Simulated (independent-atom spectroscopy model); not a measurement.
Simulated ion backscattering from a thin film (Rutherford cross sections with L'Ecuyer screening, mean atomic weights, no energy loss or resonances); ideal resolution, and atoms about as light as the ion give no peak. Conditions: 1 MeV ⁴He ions, scattering angle 150°.

Q: Which composition gives this spectrum?

```
energy (keV)  relative intensity
         333                 4.1
         745               100.0
         807                91.0
```

In this model the signal per atom, relative to the largest, is 0.0446 for the peak at 333, 0.549 for the peak at 745, 1.00 for the peak at 807.

A. V₃Ga₂N
B. V₂Ga₂N
C. V₂GaN
D. V₃GaN

A: C. Assignments: 333 N, 745 V, 807 Ga. Intensity over signal per atom gives N 4.1/0.0446 ≈ 91, V 100.0/0.549 ≈ 180, Ga 91.0/1.00 ≈ 91, in the ratio 1 : 2 : 1.
